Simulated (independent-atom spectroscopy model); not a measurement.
# Cs₃SnPSe₇: X-ray fluorescence

Material: Cs₃SnPSe₇, density 3.917 g/cm³ (from a DFT-relaxed cell). Calculated with the Sherman equation for a thick sample under monochromatic light: primary fluorescence only, ideal detector. Only a fixed set of main lines is modelled (Kα, Kβ; from Sc Lℓ, Lη, Lα, Lβ1-4,6,15, Lγ1-3; from Gd Mα and Mβ, which are rough), and Siegbahn partners within 80 eV are merged at their weighted mean. Lines under 1 keV or 0.3 % are left out.

Input settings:

```yaml
task: "xrf"
elements: ["Cs", "Sn", "P", "Se"]
counts: [3, 1, 1, 7]
density: 3.917   # g/cm^3
photon_energy: 30.0   # keV
incidence_angle: 60   # deg
take_off_angle: 40   # deg
```

Conditions: 30 keV photons, incidence 60°, take-off 40° from the surface.

```csv
energy (keV),assignment,relative intensity,depth (μm)
3.443,"Sn Lα1,2",0.41,2.4
4.285,"Cs Lα1,2",0.36,3.4
11.208,"Se Kα1,2",75.9,19
12.494,"Se Kβ1,3",14.6,24
12.652,Se Kβ2,0.82,25
25.044,Sn Kα2,52.7,51
25.271,Sn Kα1,100.0,52
28.471,"Sn Kβ1,3",34.0,63
29.111,Sn Kβ2,6.6,65
```

The depth is the 1/e sampling depth of each line in this geometry.

No peak is listed for P: its lines are not excited, lie outside the range or fall under the cut.
